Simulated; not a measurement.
Pd (dhcp (α-La type), P6_3/mmc) at seven volumes, r²SCAN+D4 in a plane-wave PAW code, shape and atoms relaxed at each. One row is withheld.

| V (Å³/atom) | P (GPa) |
|---|---|
| 13.533 | 23.04 |
| 13.979 | 13.84 |
| 14.425 | 6.25 |
| 14.871 | 0.00 |
| 15.317 | -5.14 |
| 15.764 | -9.35 |
| 16.210 | ? |

Q: Fit the shown pressures and predict the withheld one.

A: P = (3/2)B₀(x^(7/2) − x^(5/2))[1 + (3/4)(B′ − 4)(x − 1)] with x = (V₀/V)^(2/3). Least squares on the six rows gives V₀ = 14.871 Å³/atom, B₀ = 188 GPa, B′ = 5.51. At V = 16.210, x = 0.9441 and P = -12.78 GPa. The run itself gave -12.78 GPa.

The workflow started from a Materials Project entry (that database holds measured and hypothetical structures alike); the Crystallography Open Database copy checked does not list it. It is not the phase usual at ambient conditions (space group No. 225). The r²SCAN+D4 relaxation kept the symmetry of its start; whether a distortion lowers the energy is not shown. The final state is ferromagnetic, the only order run, not a proven ground state. Real palladium (fcc) is a paramagnet without ordered moments; r²SCAN tends to overestimate magnetism in such metals. Other orbital occupations within this spin state were not tried. The pairwise dispersion correction was not fitted to metals.

Potentials: the later of the program's two PAW sets.
